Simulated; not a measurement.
The relaxed structure here is a generated cell of Te: the first start was made by placing the elements on the sites of a structure type, and the end was not matched to a known phase here, so it may be hypothetical. Known forms of Te include space group No. 152.

The end point of a relaxation of Te. Space group P6/mmm (No. 191), AFLOW prototype A_hP1_191_a (A_f, as in Sn). Method: PBE (plane waves to 420 eV, PAW, scalar-relativistic).

```cif
data_Te
_chemical_formula_sum 'Te1'
_space_group_name_H-M_alt 'P 1'
_space_group_IT_number 1
_cell_length_a 3.43733
_cell_length_b 3.43733
_cell_length_c 3.05014
_cell_angle_alpha 90.000
_cell_angle_beta 90.000
_cell_angle_gamma 120.000
loop_
_space_group_symop_operation_xyz
  'x, y, z'
loop_
_atom_site_label
_atom_site_type_symbol
_atom_site_fract_x
_atom_site_fract_y
_atom_site_fract_z
_atom_site_occupancy
Te1 Te 0.00000 0.00000 0.00000 1
```

```json
{
  "volume_per_atom": "31.21 Å³",
  "band_gap": "zero (metallic)",
  "Density of states at the Fermi level": "about 0.93 states/eV/atom (0.05 eV Fermi–Dirac broadening, 16×16×15 k-mesh)",
  "shortest_distances": "Te–Te 3.05 Å",
  "k-mesh": "16×16×15"
}
```

Band energies at high-symmetry points (eV from the Fermi level; labels of this space group; no spin-orbit coupling), from −5 eV up to 2.9 eV:

```json
[
 {"point": "Γ", "energies": "1.50 1.50 2.38"},
 {"point": "M", "energies": "-0.48"},
 {"point": "K", "energies": "-4.35 -4.35"},
 {"point": "A", "energies": "–"},
 {"point": "L", "energies": "-4.40 -3.70 1.30 2.49"},
 {"point": "H", "energies": "-4.11 -2.37 -2.37"}
]
```

No spin polarisation in the result.

The run could not lose the symmetry of its start: the end is stationary, and may be a saddle point rather than a minimum.
